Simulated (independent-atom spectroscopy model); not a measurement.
Model calculation of the specular X-ray reflectivity by Parratt recursion with Névot-Croce roughness and Henke factors; no beam divergence or background; θ is the grazing angle of incidence, not 2θ. Photon energy 8047.8 eV (λ = 1.5406 Å).

Task: A film of Ru lies on GaAs (density 5.32 g/cm³, roughness 0.81 nm). What thickness, density and surface roughness give this curve?

| θ (°) | log₁₀ R |
| --- | --- |
| 0.1 | -0.02 |
| 0.15 | -0.02 |
| 0.2 | -0.03 |
| 0.25 | -0.05 |
| 0.3 | -0.07 |
| 0.35 | -0.13 |
| 0.4 | -0.22 |
| 0.45 | -0.35 |
| 0.5 | -0.54 |
| 0.55 | -0.82 |
| 0.6 | -1.20 |
| 0.65 | -1.71 |
| 0.7 | -2.40 |
| 0.75 | -2.86 |
| 0.8 | -2.59 |
| 0.85 | -2.43 |
| 0.9 | -2.41 |
| 0.95 | -2.49 |
| 1 | -2.65 |
| 1.05 | -2.89 |
| 1.1 | -3.22 |
| 1.15 | -3.68 |
| 1.2 | -4.34 |
| 1.25 | -4.78 |
| 1.3 | -4.37 |
| 1.35 | -4.14 |
| 1.4 | -4.07 |
| 1.45 | -4.10 |
| 1.5 | -4.21 |
| 1.55 | -4.40 |
| 1.6 | -4.66 |
| 1.65 | -5.03 |
| 1.7 | -5.55 |
| 1.75 | -6.45 |
| 1.8 | -6.89 |
| 1.85 | -6.16 |
| 1.9 | -5.91 |
| 1.95 | -5.85 |
| 2 | -5.90 |
| 2.05 | -6.03 |

Result: The curve was made with thickness 7.72 nm, density 11.66 g/cm³ and roughness 0.89 nm. In a fit the fringe spacing fixes the thickness, the fringe contrast, and the critical angle where the film's is the higher one, the density, and the decay at high angle the roughness. Three successive clear minima on this grid, from 0.75° to 1.8°, give λ/(2Δsin θ) ≈ 8.4 nm without a refraction correction.
